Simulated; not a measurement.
A run. Input:

Input:
```yaml
crystal:
  lattice:
    - [0.0, 4.8200351011, 4.8200351011]
    - [4.8200351011, 0.0, 4.8200351011]
    - [4.8200351011, 4.8200351011, 0.0]
  atoms:
    - { symbol: C, position: [0.25, 0.25, 0.25] }
    - { symbol: C, position: [0.0, 0.0, 0.0] }
    - { symbol: C, position: [0.3414727996, 0.3414727996, 0.3414727996] }
    - { symbol: C, position: [0.9085272004, 0.9085272004, 0.9085272004] }
    - { symbol: C, position: [0.3414727996, 0.3414727996, 0.9755816013] }
    - { symbol: C, position: [0.9085272004, 0.2744183987, 0.9085272004] }
    - { symbol: C, position: [0.9755816013, 0.3414727996, 0.3414727996] }
    - { symbol: C, position: [0.9085272004, 0.9085272004, 0.2744183987] }
    - { symbol: C, position: [0.3414727996, 0.9755816013, 0.3414727996] }
    - { symbol: C, position: [0.2744183987, 0.9085272004, 0.9085272004] }
    - { symbol: C, position: [0.12114435, 0.8886496645, 0.4951029928] }
    - { symbol: C, position: [0.4951029928, 0.12114435, 0.8886496645] }
    - { symbol: C, position: [0.8886496645, 0.4951029928, 0.12114435] }
    - { symbol: C, position: [0.3613503355, 0.12885565, 0.7548970072] }
    - { symbol: C, position: [0.12885565, 0.7548970072, 0.3613503355] }
    - { symbol: C, position: [0.7548970072, 0.3613503355, 0.12885565] }
    - { symbol: C, position: [0.4951029928, 0.4951029928, 0.12114435] }
    - { symbol: C, position: [0.8886496645, 0.4951029928, 0.4951029928] }
    - { symbol: C, position: [0.12114435, 0.4951029928, 0.8886496645] }
    - { symbol: C, position: [0.12885565, 0.3613503355, 0.7548970072] }
    - { symbol: C, position: [0.7548970072, 0.12885565, 0.7548970072] }
    - { symbol: C, position: [0.3613503355, 0.7548970072, 0.7548970072] }
    - { symbol: C, position: [0.8886496645, 0.12114435, 0.4951029928] }
    - { symbol: C, position: [0.12114435, 0.4951029928, 0.4951029928] }
    - { symbol: C, position: [0.4951029928, 0.8886496645, 0.4951029928] }
    - { symbol: C, position: [0.7548970072, 0.7548970072, 0.12885565] }
    - { symbol: C, position: [0.7548970072, 0.3613503355, 0.7548970072] }
    - { symbol: C, position: [0.7548970072, 0.12885565, 0.3613503355] }
    - { symbol: C, position: [0.4951029928, 0.4951029928, 0.8886496645] }
    - { symbol: C, position: [0.4951029928, 0.8886496645, 0.12114435] }
    - { symbol: C, position: [0.4951029928, 0.12114435, 0.4951029928] }
    - { symbol: C, position: [0.7548970072, 0.7548970072, 0.3613503355] }
    - { symbol: C, position: [0.3613503355, 0.7548970072, 0.12885565] }
    - { symbol: C, position: [0.12885565, 0.7548970072, 0.7548970072] }
kpoints:
  mp_grid: { grid: [5, 5, 5] }
  band_path:
    path:
      - [[0.0, 0.0, 0.0], [0.5, 0.0, 0.5], [0.625, 0.25, 0.625]]  # Γ-X-U
      - [[0.375, 0.375, 0.75], [0.0, 0.0, 0.0], [0.5, 0.5, 0.5], [0.5, 0.25, 0.75], [0.5, 0.0, 0.5]]  # K-Γ-L-W-X
      - [VBM, CBM]
    npoints: 10
basis: { xc_grid: 2 }
hamiltonian:
  xc: pbe
  pseudopotentials: { kind: paw }
scf:
  n_extra_bands: 40
  convergence: { dr2_threshold: 0.0000000001 }
  occupations: { method: fixed }
checkpoint: { write: static.run }
output:
  forces: true
  stress: true
  eigenvalues: true
  cutoff_correction: 700 eV
  dos:
    e_range: [-15.0, 12.0]
    de: 0.05
    nscf_kmesh: { grid: [8, 8, 8] }
    projected: { site_lists: { cell: [C] } }
```

Output (shortened):

```
Pseudopotential: C, paw, valence charge 4
Functional definition: PBE
Crystal: 34 atoms, lattice volume = 223.965 Å³
Basis set: ecut = 420 eV, 4381 PW (Γ), exchange–correlation on 96×96×96 points (8 copies of the dense FFT grid, shifted against one another)
Bands: 108, of which v1, the nominal top of the filled ones, is band 68 counted from 1 (67 counted from 0)
Symmetry: 48 space group operations
Space group: Fd-3m (ITA 227), of the structure as read, at distance tolerance 6.1e-5 Å
k-points: 10 of 125
SCF iter   1: F=—  HF=-8525.014207 eV  |F-HF|=—  |Δ(HF+E_count)|=         —  Δρ=4.12e-3  dr2=2.75e-2  ethr=1.77e-3  ⟨swp⟩=4.8  Hψ=4211  notcnv=0  defer=372
preconditioner: auto → Resta (q_TF=auto, 2.511 Å⁻¹)
SCF iter   2: F=—  HF=-8525.021174 eV  |F-HF|=—  |Δ(HF+E_count)|=   6.97e-3  Δρ=2.34e-3  dr2=1.08e-2  ethr=2.02e-5  ⟨swp⟩=2.0  Hψ=1876  notcnv=0  defer=375
SCF iter   3: F=—  HF=-8525.026412 eV  |F-HF|=—  |Δ(HF+E_count)|=   5.24e-3  Δρ=3.97e-4  dr2=6.39e-4  ethr=7.97e-6  ⟨swp⟩=2.4  Hψ=1252  notcnv=0  defer=375
SCF iter   4: F=—  HF=-8525.027006 eV  |F-HF|=—  |Δ(HF+E_count)|=   5.93e-4  Δρ=1.78e-4  dr2=8.13e-5  ethr=4.70e-7  ⟨swp⟩=2.0  Hψ=1371  notcnv=0  defer=375
SCF iter   5: F=—  HF=-8525.027132 eV  |F-HF|=—  |Δ(HF+E_count)|=   1.26e-4  Δρ=5.47e-5  dr2=5.87e-6  ethr=5.98e-8  ⟨swp⟩=2.0  Hψ=1438  notcnv=0  defer=365
SCF iter   6: F=—  HF=-8525.026932 eV  |F-HF|=—  |Δ(HF+E_count)|=   2.00e-4  Δρ=1.50e-5  dr2=2.56e-7  ethr=4.31e-9  ⟨swp⟩=2.0  Hψ=1462  notcnv=0  defer=349
SCF iter   7: F=—  HF=-8525.026933 eV  |F-HF|=—  |Δ(HF+E_count)|=   8.55e-7  Δρ=3.17e-6  dr2=2.68e-8  ethr=1.88e-10  ⟨swp⟩=2.4  Hψ=1442  notcnv=0  defer=351
SCF iter   8: F=—  HF=-8525.026933 eV  |F-HF|=—  |Δ(HF+E_count)|=   4.26e-8  Δρ=6.34e-7  dr2=7.12e-10  ethr=1.97e-11  ⟨swp⟩=2.1  Hψ=1417  notcnv=0  defer=353
SCF iter   9: F=-8525.026933 eV  HF=-8525.026933 eV  |F-HF|=6.91e-11  |Δ(HF+E_count)|=   2.46e-9  Δρ=1.17e-7  dr2=3.50e-11  ethr=1.00e-12  ⟨swp⟩=16.6  Hψ=7165  notcnv=0
SCF 1 converged in 9 iterations: F = -8525.026933 eV  dr2 = 3.50e-11
NSCF: frozen V_eff on 16 k-points
NSCF: frozen V_eff on 16 k-points
NSCF: frozen V_eff on 16 k-points
NSCF: frozen V_eff on 9 k-points
NSCF: frozen V_eff on 6 k-points
NSCF: frozen V_eff on 5 k-points
NSCF: frozen V_eff on 5 k-points
NSCF: frozen V_eff on 73 k-points
NSCF: frozen V_eff on 29 k-points
SCF converged after 9 iterations
Free energy (F): -8525.026933 eV
Harris-Foulkes:  -8525.026933 eV  (|F-HF|=6.91e-11)
Internal energy: -8525.026933 eV  (E = F + TS)
E sigma→0 (E₀):  -8525.026933 eV
Estimated correction to a cutoff of 700 eV: -0.125632 eV
Fermi energy:    8.963261 eV
--- Per-component energies (eV) ---
  E_band       = 306.838505
  E_kinetic    = 3110.898811
  E_local      = -3368.151645  (includes V_loc(G=0)·N_el)
  E_nonlocal   = 910.582693
  E_hartree    = 961.943986
  E_xc         = -1650.530100
  E_vxc        = -2047.647482  (∫ρ·V_xc dr)
  E_paw        = -3370.617254  (= ΣΔE_a)
  E_vpaw       = -222.732316  (= ΣTr[D̂ρ^β])
  E_aug_tail   = 0.000276  (compensation charges beyond the density's cutoff)
  E_ewald      = -5119.153699
  E_smearing   =  0.000000  (= −TS)
  E_closure    =  0.000000  (closes the sum)
  Σ components = -8525.026933   (vs F -8525.026933, Δ=0.00e0)
  [band-id]    e_kinetic+e_local+e_nonlocal+2·e_hartree+e_vxc+e_vpaw+e_augmentation_tail = 306.838309   (vs E_band 306.838505, Δ=-1.96e-4)
--- Forces (eV/Å), atoms counted from 1 ---
  atom   1  C      0.00000000     0.00000000     0.00000000
  atom   2  C      0.00000000     0.00000000     0.00000000
  atom   3  C      0.00032288     0.00032288     0.00032288
  atom   4  C     -0.00032288    -0.00032288    -0.00032288
  atom   5  C     -0.00032288    -0.00032288     0.00032288
  atom   6  C      0.00032288    -0.00032288     0.00032288
  atom   7  C      0.00032288    -0.00032288    -0.00032288
  atom   8  C      0.00032288     0.00032288    -0.00032288
  atom   9  C     -0.00032288     0.00032288    -0.00032288
  atom  10  C     -0.00032288     0.00032288     0.00032288
  atom  11  C      0.00052710    -0.00052710     0.00022860
  atom  12  C      0.00022860     0.00052710    -0.00052710
  atom  13  C     -0.00052710     0.00022860     0.00052710
  atom  14  C      0.00052710    -0.00052710    -0.00022860
  atom  15  C     -0.00052710    -0.00022860     0.00052710
  atom  16  C     -0.00022860     0.00052710    -0.00052710
  atom  17  C     -0.00052710    -0.00052710    -0.00022860
  atom  18  C     -0.00022860     0.00052710     0.00052710
  atom  19  C      0.00052710     0.00022860    -0.00052710
  atom  20  C     -0.00052710     0.00052710    -0.00022860
  atom  21  C      0.00052710     0.00022860     0.00052710
  atom  22  C      0.00022860    -0.00052710    -0.00052710
  atom  23  C     -0.00052710     0.00052710     0.00022860
  atom  24  C     -0.00022860    -0.00052710    -0.00052710
  atom  25  C      0.00052710    -0.00022860     0.00052710
  atom  26  C      0.00052710     0.00052710     0.00022860
  atom  27  C     -0.00052710     0.00022860    -0.00052710
  atom  28  C     -0.00022860    -0.00052710     0.00052710
  atom  29  C      0.00052710     0.00052710    -0.00022860
  atom  30  C      0.00022860    -0.00052710     0.00052710
  atom  31  C     -0.00052710    -0.00022860    -0.00052710
  atom  32  C     -0.00052710    -0.00052710     0.00022860
  atom  33  C      0.00052710    -0.00022860    -0.00052710
  atom  34  C      0.00022860     0.00052710     0.00052710
  max |Σ_I F_I| component: 1.12e-17 eV/Å
--- Stress (GPa, compression-positive) ---
        0.006452       0.000000       0.000000
        0.000000       0.006452       0.000000
        0.000000       0.000000       0.006452
  P = ⅓ Tr σ = 0.0065 GPa (0.065 kbar)
--- Band table (eV; the first three rows and the last of 10) ---
  k-point 0: bands = ["-9.7469", "-6.8380", "-6.7855", "-6.7855", "-6.7855", "-5.8102", "-5.8102", "-5.8102", "-5.7001", "-5.7001", "-4.6106", "-4.6106", "-4.6106", "-4.5145", "-1.1621", "-1.1621", "-1.0242", "-1.0242", "-1.0242", "-0.5410", "0.6932", …
  k-point 1: bands = ["-9.6106", "-7.5481", "-6.8570", "-6.8345", "-6.8345", "-6.0906", "-6.0906", "-5.5019", "-5.5019", "-5.2129", "-4.5324", "-4.1238", "-4.0223", "-4.0223", "-2.2214", "-2.2214", "-0.9266", "-0.4222", "-0.4222", "-0.3383", "0.1791", …
  k-point 2: bands = ["-9.2273", "-8.4191", "-6.9082", "-6.8018", "-6.8018", "-6.5499", "-6.5499", "-5.0226", "-4.8107", "-4.8107", "-4.3212", "-3.7038", "-3.7038", "-2.8036", "-2.5162", "-2.5162", "-1.2837", "-1.2837", "-1.1438", "-0.7119", "-0.4745", …
  k-point 9: bands = ["-8.8825", "-8.2778", "-7.9806", "-7.7065", "-6.4740", "-6.3316", "-5.7504", "-5.2871", "-4.6672", "-4.0947", "-3.6858", "-3.6466", "-3.2622", "-2.9835", "-2.4667", "-2.4277", "-2.2800", "-1.6720", "-1.4952", "-0.7456", "-0.3434", …
```

Cost: about 2.7 core-minutes (a rough figure) on shared cores.

The start of the workflow was typed in or built on a structure type. Its sites differ from those of the usual phase in this space group: another stacking or structure type. The PBE relaxation kept the symmetry of its start; whether a distortion lowers the energy is not shown.

Potentials: the later of the program's two PAW sets.

The program is a plane-wave DFT code.
